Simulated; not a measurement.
One stationary structure of As. Space group R-3m (No. 166), AFLOW prototype A_hR2_166_c (A7, as in As). Calculation: PBEsol (plane waves to 420 eV, PAW, scalar-relativistic).

Space group R-3m, hexagonal axes (No. 166); a = 3.782 Å, b = 3.782 Å, c = 10.100 Å, α = 90.00°, β = 90.00°, γ = 120.00°

| atom | site | symmetry | x | y | z |
|---|---|---|---|---|---|
| As | 6c | 3m | 0.0000 | 0.0000 | 0.2303 |
(The calculation used a cell of 2 atoms; values per cell refer to that cell.)

For As, the volume per atom is 20.85 Å³, the density is 5.97 g/cm³ and the band gap is zero (metallic). The density of states at the Fermi level is about 0.063 states/eV/atom (0.05 eV Fermi–Dirac broadening, 15×15×15 k-mesh). The shortest distances is As–As 2.53 Å and the k-mesh is 15×15×15.

No spin polarisation in the result.

The run could not lose the symmetry of its start.

It was reached from a disturbed copy of a I4/mmm (No. 139) cell, against which it lies -0.03 eV/atom.
